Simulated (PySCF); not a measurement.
**What different calculations give for O2Se (SMILES O=[Se]=O)**

| quantity | value | level | conditions |
|---|---|---|---|
| dipole moment | 2.82 D | B3LYP/def2-TZVPD, PySCF | [1] |
| dipole moment | 2.95 D | M06-2X/def2-TZVPD, PySCF | [2] |
| dipole moment | 2.57 D | PBE/def2-TZVPD, PySCF | [1] |
| dipole moment | 2.57 D | PBE/def2-TZVPD, PySCF | [2] |
| highest occupied level | -9.04 eV | B3LYP/def2-TZVPD, PySCF | [1] |
| highest occupied level | -10.80 eV | M06-2X/def2-TZVPD, PySCF | [2] |
| highest occupied level | -7.73 eV | PBE/def2-TZVPD, PySCF | [2] |
| highest occupied level | -7.73 eV | PBE/def2-TZVPD, PySCF | [1] |
| mean static polarisability | 31.9 bohr³ | B3LYP/def2-TZVPD, PySCF | [1] |
| mean static polarisability | 31.5 bohr³ | M06-2X/def2-TZVPD, PySCF | [2] |
| mean static polarisability | 32.7 bohr³ | PBE/def2-TZVPD, PySCF | [1] |
| mean static polarisability | 32.9 bohr³ | PBE/def2-TZVPD, PySCF | [2] |
| orbital gap | 4.65 eV | B3LYP/def2-TZVPD, PySCF | [1] |
| orbital gap | 7.52 eV | M06-2X/def2-TZVPD, PySCF | [2] |
| orbital gap | 2.81 eV | PBE/def2-TZVPD, PySCF | [1] |
| orbital gap | 2.78 eV | PBE/def2-TZVPD, PySCF | [2] |

[1] gas phase, geometry ωB97X-D3(BJ)/def2-TZVP. [2] gas phase, geometry PBE0-D3(BJ)/def2-TZVP.

Read each number with its level of theory.
